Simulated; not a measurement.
According to plane-wave PAW r²SCAN, Au₂S in the cubic phase (Pn-3m; S on 2a, Au on 4c) relaxes to a = 5.278 Å. S has 4 nearest neighbours from 2.29 Å (tetrahedral); Au has 2 nearest neighbours from 2.29 Å (linear). Its formation energy from the elements is -0.11 eV/atom, with no fitted shifts.

The Kohn–Sham gap is 2.43 eV (direct). The valence maximum lies at Γ and the conduction minimum at Γ. HSE06 on the same cell gives 2.90 eV. Gap from r²SCAN with spin–orbit coupling: 1.99 eV.

An equation-of-state fit gives a bulk modulus of 78.3 GPa. Bader charges are S -0.32, Au +0.16 e.

The first step of the workflow began from a Materials Project structure, measured or hypothetical; the Crystallography Open Database files this formula in space group No. 224, but the cells were not matched. Whether it is the stable phase at ambient conditions was not checked. Symmetry was held in the r²SCAN relaxation; its stability against distortions is not shown here. The references are the lowest solids computed at this level, not always the standard phases. Spin–orbit coupling is left out wherever it is not named.

Potentials: the later of the program's two PAW sets.
